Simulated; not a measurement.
Level of theory: DFT, PBEsol, scalar-relativistic, collinear spin; plane waves to 420 eV with PAW datasets, Γ-centred 12×12×12 mesh, 0.05 eV Gaussian smearing; PAW files: the program's generated set soft_2.

A crystal of composition XOs2, relaxed at this level of theory, gives this pattern between 10° and 80°.

Cu Kα1 powder pattern (kinematic, no thermal factors).
```json
{"2θ (°)": "21.92", "relative intensity": "1"}
{"2θ (°)": "26.71", "relative intensity": "8"}
{"2θ (°)": "34.63", "relative intensity": "95"}
{"2θ (°)": "41.37", "relative intensity": "1"}
{"2θ (°)": "41.52", "relative intensity": "100"}
{"2θ (°)": "44.70", "relative intensity": "5"}
{"2θ (°)": "49.79", "relative intensity": "35"}
{"2θ (°)": "57.39", "relative intensity": "2"}
{"2θ (°)": "57.75", "relative intensity": "9"}
{"2θ (°)": "62.65", "relative intensity": "2"}
{"2θ (°)": "66.78", "relative intensity": "51"}
{"2θ (°)": "69.12", "relative intensity": "6"}
{"2θ (°)": "69.56", "relative intensity": "3"}
{"2θ (°)": "73.07", "relative intensity": "12"}
```

Which lattice and cell does the pattern come from?

Tetragonal, space group I4/mmm (No. 139), a = 3.660 Å, b = 3.660 Å, c = 8.102 Å, α = 90.00°, β = 90.00°, γ = 90.00°. The line positions fix the lattice at most, not the space group, and lines under 1 % of the strongest aren't listed; this is the group of the computed cell.

The calculation on XOs2, where X is one element, gave:

| Property | Result |
| --- | --- |
| Band gap | zero (metallic) |
| Density of states at the Fermi level | 1.1 states/(eV·atom) |
| Magnetic state | non-magnetic (the starting moments died out) |
| Site spin moments | none |
| f electrons (orthogonalised atomic orbitals) | X 1.95 |
| Formation energy from the elements (0 K, uncorrected) | 0.23 eV/atom (unstable against the elements) |

Sites: X on 2a, Os on 4e.

Which element is X?
A. At
B. Pa
C. Th
D. Bi

B. X is Pa, so the compound is PaOs2.

The cell came from substitution into a structure type; no database entry of this phase was matched, which doesn't show that none exists.

These numbers lack spin–orbit coupling. The starting moments died out; a magnetic state reached from other starts isn't excluded.

Cost: the run behind this (3 atoms in its input, 2 SCF iterations) took 37 s (wall time) on 4 threads (processor not recorded). The program was a development build.
